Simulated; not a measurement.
Input file for the program:

Input:
```yaml
crystal:
  lattice:
    - [10.1337429273, 0.0, 0.0]
    - [0.0, 10.1337429273, 0.0]
    - [0.0, 0.0, 5.0938294792]
  atoms:
    - { symbol: Ti, position: [0.5817799289, 0.8953967928, 0.0365261181] }
    - { symbol: Ti, position: [0.6046032072, 0.0817799289, 0.5365261181] }
    - { symbol: Ti, position: [0.4182200711, 0.1046032072, 0.0365261181] }
    - { symbol: Ti, position: [0.3953967928, 0.9182200711, 0.5365261181] }
    - { symbol: Ti, position: [0.9182200711, 0.6046032072, 0.4634738819] }
    - { symbol: Ti, position: [0.8953967928, 0.4182200711, 0.9634738819] }
    - { symbol: Ti, position: [0.0817799289, 0.3953967928, 0.4634738819] }
    - { symbol: Ti, position: [0.1046032072, 0.5817799289, 0.9634738819] }
    - { symbol: Ti, position: [0.0276681157, 0.856987111, 0.7129259851] }
    - { symbol: Ti, position: [0.643012889, 0.5276681157, 0.2129259851] }
    - { symbol: Ti, position: [0.9723318843, 0.143012889, 0.7129259851] }
    - { symbol: Ti, position: [0.356987111, 0.4723318843, 0.2129259851] }
    - { symbol: Ti, position: [0.4723318843, 0.643012889, 0.7870740149] }
    - { symbol: Ti, position: [0.856987111, 0.9723318843, 0.2870740149] }
    - { symbol: Ti, position: [0.5276681157, 0.356987111, 0.7870740149] }
    - { symbol: Ti, position: [0.143012889, 0.0276681157, 0.2870740149] }
    - { symbol: Ti, position: [0.1823934035, 0.2844702682, 0.9941158361] }
    - { symbol: Ti, position: [0.2155297318, 0.6823934035, 0.4941158361] }
    - { symbol: Ti, position: [0.8176065965, 0.7155297318, 0.9941158361] }
    - { symbol: Ti, position: [0.7844702682, 0.3176065965, 0.4941158361] }
    - { symbol: Ti, position: [0.3176065965, 0.2155297318, 0.5058841639] }
    - { symbol: Ti, position: [0.2844702682, 0.8176065965, 0.0058841639] }
    - { symbol: Ti, position: [0.6823934035, 0.7844702682, 0.5058841639] }
    - { symbol: Ti, position: [0.7155297318, 0.1823934035, 0.0058841639] }
    - { symbol: As, position: [0.040863069, 0.7944480389, 0.2112251283] }
    - { symbol: As, position: [0.7055519611, 0.540863069, 0.7112251282] }
    - { symbol: As, position: [0.959136931, 0.2055519611, 0.2112251283] }
    - { symbol: As, position: [0.2944480389, 0.459136931, 0.7112251282] }
    - { symbol: As, position: [0.459136931, 0.7055519611, 0.2887748717] }
    - { symbol: As, position: [0.7944480389, 0.959136931, 0.7887748718] }
    - { symbol: As, position: [0.540863069, 0.2944480389, 0.2887748717] }
    - { symbol: As, position: [0.2055519611, 0.040863069, 0.7887748718] }
kpoints:
  mp_grid: { grid: [4, 4, 8] }
hamiltonian:
  xc: r2scan
  pseudopotentials: { kind: paw }
scf:
  occupations: { method: gaussian, width: 0.05 }
relax:
  f_tol: 0.01
  max_steps: 60
  cell: { stress_tol: 0.015 }
output: { eigenvalues: true }
```

Output (shortened):

```
Pseudopotential: Ti, paw, valence charge 12
Pseudopotential: As, paw, valence charge 15
Functional definition: r2SCAN
Crystal: 32 atoms, lattice volume = 523.099 Å³
Basis set: ecut = 500 eV, 13335 PW (Γ), exchange–correlation on 300×300×160 points (64 copies of the dense FFT grid, shifted against one another)
Bands: 245, of which v1, the nominal top of the filled ones, is band 204 counted from 1 (203 counted from 0)
Symmetry: 8 space group operations
Space group: P42/n (ITA 86), of the structure as read, at distance tolerance 8.1e-5 Å
k-points: 30 of 128
SCF 1 converged in 11 iterations: F = -99045.478087 eV  dr2 = 9.29e-8
relax step   1: F+E_penalty+E_count = -99045.47808737 eV  Δ(F+E_penalty+E_count) = +0.000e0 eV  max|allowed force component| = 1.207e-2 eV/Å  Δτ_max = 0.0000 Å  P = -0.019 GPa  Ω = 523.099 Å³  (11 SCF iters, dr2 threshold 1.00e-7 eV, accepted)
Crystal: 32 atoms, lattice volume = 522.912 Å³
SCF 2 converged in 9 iterations: F = -99045.478205 eV  dr2 = 2.72e-9
relax step   2: F+E_penalty+E_count = -99045.47820509 eV  Δ(F+E_penalty+E_count) = -1.177e-4 eV  max|allowed force component| = 1.057e-2 eV/Å  Δτ_max = 0.0025 Å  P = +0.026 GPa  Ω = 522.912 Å³  energy of the carried Pulay correction = +9.516e-5 eV  (9 SCF …
Crystal: 32 atoms, lattice volume = 523.020 Å³
SCF 3 converged in 9 iterations: F = -99045.478249 eV  dr2 = 1.58e-9
relax step   3: F+E_penalty+E_count = -99045.47824930 eV  Δ(F+E_penalty+E_count) = -4.420e-5 eV  max|allowed force component| = 4.916e-4 eV/Å  Δτ_max = 0.0011 Å  P = -0.001 GPa  Ω = 523.020 Å³  energy of the carried Pulay correction = +4.001e-5 eV  (9 SCF …
Crystal: 32 atoms, lattice volume = 523.020 Å³
SCF 4 converged in 8 iterations: F = -99045.478208 eV  dr2 = 2.56e-12
relax step   4: F+E_penalty+E_count = -99045.47820830 eV  Δ(F+E_penalty+E_count) = +4.099e-5 eV  max|allowed force component| = 4.869e-4 eV/Å  Δτ_max = 0.0000 Å  P = -0.001 GPa  Ω = 523.020 Å³  stress off target by 1.41e-3 GPa  SCF on the basis re-selected at …
SCF converged after 8 iterations
Stability not checked: this state was not tested for a lower state beside it, because too few of the mixer's solves of this state at the end of the SCF gave a …
Free energy (F): -99045.478208 eV
Harris-Foulkes:  -99045.478208 eV  (|F-HF|=2.91e-11)
Internal energy: -99045.457311 eV  (E = F + TS)
E sigma→0 (E₀):  -99045.467760 eV
Entropy (-TS):   -0.020897 eV (-0.653 meV/atom)
Fermi energy:    14.406934 eV
--- Per-component energies (eV) ---
  E_band       = -5293.909749
  E_kinetic    = 7400.283986
  E_local      = -30832.758253  (includes V_loc(G=0)·N_el)
  E_nonlocal   = -5177.080106
  E_hartree    = 14766.461562
  E_xc         = -2846.548408
  E_vxc        = -3894.592678  (∫ρ·V_xc dr)
  E_paw        = -40153.542768  (= ΣΔE_a)
  E_vpaw       = -2577.819596  (= ΣTr[D̂ρ^β])
  E_aug_tail   = 0.002097  (compensation charges beyond the density's cutoff)
  E_vtau       = 255.131804  (kinetic-family band-sum trace: ∫τ·v_τ [+ j·A + Jᵃ·Aᵃ] dr)
  E_ewald      = -42184.533188
  E_core_change = -17.742234  (= ΣΔE_core)
  E_smearing   = -0.020897  (= −TS)
  E_closure    = 0.000000  (closes the sum)
  Σ components = -99045.478208   (vs F -99045.478208, Δ=0.00e0)
--- Forces (eV/Å), atoms counted from 1 ---
  atom   1  Ti     0.00020660    -0.00048693    -0.00005174
  atom   2  Ti     0.00048693     0.00020660    -0.00005174
  atom   3  Ti    -0.00020660     0.00048693    -0.00005174
  atom   4  Ti    -0.00048693    -0.00020660    -0.00005174
  atom   5  Ti    -0.00020660     0.00048693     0.00005174
  atom   6  Ti    -0.00048693    -0.00020660     0.00005174
  atom   7  Ti     0.00020660    -0.00048693     0.00005174
  atom   8  Ti     0.00048693     0.00020660     0.00005174
  atom   9  Ti    -0.00003533     0.00005432     0.00000820
  atom  10  Ti    -0.00005432    -0.00003533     0.00000820
  atom  11  Ti     0.00003533    -0.00005432     0.00000820
  atom  12  Ti     0.00005432     0.00003533     0.00000820
  atom  13  Ti     0.00003533    -0.00005432    -0.00000820
  atom  14  Ti     0.00005432     0.00003533    -0.00000820
  atom  15  Ti    -0.00003533     0.00005432    -0.00000820
  atom  16  Ti    -0.00005432    -0.00003533    -0.00000820
  atom  17  Ti    -0.00018613    -0.00016901    -0.00006863
  atom  18  Ti     0.00016901    -0.00018613    -0.00006863
  atom  19  Ti     0.00018613     0.00016901    -0.00006863
  atom  20  Ti    -0.00016901     0.00018613    -0.00006863
  atom  21  Ti     0.00018613     0.00016901     0.00006863
  atom  22  Ti    -0.00016901     0.00018613     0.00006863
  atom  23  Ti    -0.00018613    -0.00016901     0.00006863
  atom  24  Ti     0.00016901    -0.00018613     0.00006863
  atom  25  As    -0.00040761    -0.00027074     0.00006651
  atom  26  As     0.00027074    -0.00040761     0.00006651
  atom  27  As     0.00040761     0.00027074     0.00006651
  atom  28  As    -0.00027074     0.00040761     0.00006651
  atom  29  As     0.00040761     0.00027074    -0.00006651
  atom  30  As    -0.00027074     0.00040761    -0.00006651
  atom  31  As    -0.00040761    -0.00027074    -0.00006651
  atom  32  As     0.00027074    -0.00040761    -0.00006651
  max |Σ_I F_I| component: 8.62e-18 eV/Å
--- Stress (GPa, compression-positive) ---
       -0.000386       0.000000       0.000000
        0.000000      -0.000386       0.000000
        0.000000       0.000000      -0.001413
  P = ⅓ Tr σ = -0.0007 GPa (-0.007 kbar)
--- Band table (eV; the first three rows and the last of 30) ---
  k-point 0: bands = ["-44.8352", "-44.8303", "-44.7999", "-44.7988", "-44.7988", "-44.7985", "-44.7968", "-44.7968", "-44.6849", "-44.6790", "-44.6526", "-44.6486", "-44.6254", "-44.6254", "-44.6161", "-44.6161", "-44.5656", "-44.5576", "-44.5565", …
  k-point 1: bands = ["-44.8345", "-44.8299", "-44.8004", "-44.7991", "-44.7988", "-44.7988", "-44.7967", "-44.7967", "-44.6833", "-44.6777", "-44.6532", "-44.6497", "-44.6244", "-44.6244", "-44.6159", "-44.6159", "-44.5650", "-44.5572", "-44.5566", …
  k-point 2: bands = ["-44.8324", "-44.8289", "-44.8015", "-44.8007", "-44.7988", "-44.7988", "-44.7965", "-44.7965", "-44.6788", "-44.6740", "-44.6552", "-44.6527", "-44.6220", "-44.6220", "-44.6153", "-44.6153", "-44.5632", "-44.5567", "-44.5567", …
  k-point 29: bands = ["-44.8281", "-44.8280", "-44.8047", "-44.8016", "-44.7984", "-44.7984", "-44.7969", "-44.7969", "-44.6650", "-44.6650", "-44.6631", "-44.6631", "-44.6181", "-44.6181", "-44.6150", "-44.6141", "-44.5569", "-44.5558", "-44.5558", …
--- Relaxed structure (3 steps of the walk, 3 accepted, 1 SCFs on fresh bases) ---
  F+E_penalty+E_count = -99045.47820830 eV   max|allowed force component| = 4.869e-4 eV/Å   (the final SCF, on the basis selected at the relaxed cell)
  cell:  # Å, volume = 523.0205 Å³
    - [10.133161551851165, 0.0, 0.0]
    - [0.0, 10.133161551851165, 0.0]
    - [0.0, 0.0, 5.093646001967006]
  atoms:
    - { symbol: Ti, position: [0.5817343114889748, 0.8953576333330807, 0.03642821253247647] }
    - { symbol: Ti, position: [0.6046423666669192, 0.08173431148897499, 0.5364282125324763] }
    - { symbol: Ti, position: [0.41826568851102497, 0.10464236666691916, 0.03642821253247647] }
    - { symbol: Ti, position: [0.3953576333330807, 0.918265688511025, 0.5364282125324763] }
    - { symbol: Ti, position: [0.918265688511025, 0.6046423666669192, 0.46357178746752353] }
    - { symbol: Ti, position: [0.8953576333330807, 0.41826568851102497, 0.9635717874675235] }
    - { symbol: Ti, position: [0.08173431148897499, 0.3953576333330807, 0.46357178746752353] }
    - { symbol: Ti, position: [0.10464236666691916, 0.5817343114889748, 0.9635717874675235] }
    - { symbol: Ti, position: [0.027651695258837764, 0.8569039785157834, 0.7129177436214781] }
    - { symbol: Ti, position: [0.6430960214842164, 0.5276516952588377, 0.21291774362147808] }
    - { symbol: Ti, position: [0.9723483047411621, 0.14309602148421657, 0.7129177436214781] }
    - { symbol: Ti, position: [0.3569039785157834, 0.4723483047411622, 0.21291774362147808] }
    - { symbol: Ti, position: [0.4723483047411622, 0.6430960214842164, 0.7870822563785218] }
    - { symbol: Ti, position: [0.8569039785157834, 0.9723483047411621, 0.2870822563785219] }
    - { symbol: Ti, position: [0.5276516952588377, 0.3569039785157834, 0.7870822563785218] }
    - { symbol: Ti, position: [0.14309602148421657, 0.027651695258837764, 0.2870822563785219] }
    - { symbol: Ti, position: [0.18252492077878898, 0.2844902755009284, 0.9940612378033349] }
    - { symbol: Ti, position: [0.21550972449907155, 0.682524920778789, 0.494061237803335] }
    - { symbol: Ti, position: [0.817475079221211, 0.7155097244990714, 0.9940612378033349] }
    - { symbol: Ti, position: [0.7844902755009284, 0.317475079221211, 0.494061237803335] }
    - { symbol: Ti, position: [0.317475079221211, 0.21550972449907155, 0.505938762196665] }
    - { symbol: Ti, position: [0.2844902755009284, 0.817475079221211, 0.005938762196664976] }
    - { symbol: Ti, position: [0.682524920778789, 0.7844902755009284, 0.505938762196665] }
    - { symbol: Ti, position: [0.7155097244990714, 0.18252492077878898, 0.005938762196664976] }
    - { symbol: As, position: [0.04081190127213085, 0.7944447300162816, 0.21116424280077076] }
    - { symbol: As, position: [0.7055552699837181, 0.5408119012721309, 0.7111642428007708] }
    - { symbol: As, position: [0.9591880987278689, 0.2055552699837182, 0.21116424280077076] }
    - { symbol: As, position: [0.29444473001628174, 0.45918809872786914, 0.7111642428007708] }
    - { symbol: As, position: [0.45918809872786914, 0.7055552699837181, 0.2888357571992292] }
    - { symbol: As, position: [0.7944447300162816, 0.9591880987278689, 0.7888357571992292] }
    - { symbol: As, position: [0.5408119012721309, 0.29444473001628174, 0.2888357571992292] }
    - { symbol: As, position: [0.2055552699837182, 0.04081190127213085, 0.7888357571992292] }
```

Cost: roughly 60 core-minutes on shared cores.

Space group P4_2/n. The first step of the workflow began from a Materials Project structure, measured or hypothetical; the Crystallography Open Database copy checked does not list it. Whether it is the stable phase at ambient conditions was not checked. The r²SCAN relaxation kept the symmetry of its start; its stability against distortions is not shown here. The run is not spin-polarised. Spin–orbit coupling is left out wherever it is not named.

Potentials: the later of the program's two PAW sets.

The program is a plane-wave DFT code.
